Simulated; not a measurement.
Total density of states per atom from r²SCAN in a plane-wave PAW code, in 0.25 eV bins, energy from the Fermi level:

```
E (eV) | states/eV/atom
    -5.55 |  0.00
    -5.30 |  0.05
    -5.05 |  0.08
    -4.80 |  0.11
    -4.55 |  0.14
    -4.30 |  0.16
    -4.05 |  0.19
    -3.80 |  0.21
    -3.55 |  0.24
    -3.30 |  0.27
    -3.05 |  0.30
    -2.80 |  0.33
    -2.55 |  0.37
    -2.30 |  0.43
    -2.05 |  0.50
    -1.80 |  0.63
    -1.55 |  0.67
    -1.30 | # 0.78
    -1.05 | # 0.82
    -0.80 | # 0.89
    -0.55 | ####### 10.6
    -0.30 | ############################## 45.5
    -0.05 | # 0.81
     0.20 | # 1.79
     0.45 | # 1.92
     0.70 | # 1.35
     0.95 | # 1.20
     1.20 | # 1.61
     1.45 | # 1.76
     1.70 | # 1.50
     1.95 | # 1.00
     2.20 | # 0.85
     2.45 |  0.75
     2.70 |  0.68
     2.95 |  0.66
     3.20 | # 0.93
     3.45 | # 1.59
     3.70 | # 1.47
     3.95 | # 1.94
     4.20 | # 1.16
     4.45 | # 1.00
     4.70 | # 0.92
```

### Question
Which of these materials gives this?
A. Cu, fcc (Cu type)
B. Si2Ni, fluorite or antifluorite type
C. Yb, fcc (Cu type)
D. Ti6Ge2B, P-62m (Ti on 3f, Ti on 3g, Ge on 2c, B on 1b)

### Answer
C, Yb, fcc (Cu type). Within 0.5 eV of the Fermi level: Yb 4f 92 %, Yb 5d 7 %. Projections are on Löwdin-orthogonalised atomic valence shells; empty p or d shells of many metals are not among them.

Space group Fm-3m (fcc (Cu type)). The cell was relaxed with r²SCAN under the symmetry of its start. The workflow began spin-polarised and lost its moments. The volume moved by -15 % from the start of the relaxation. The 4f shell is in the valence. No Hubbard U is applied. Spin–orbit coupling is left out wherever it is not named.

Potentials: the earlier of the program's two PAW sets. The files were generated under PBE; for other functionals the program regenerates the frozen cores, and for LDA and PBEsol the local potential too.
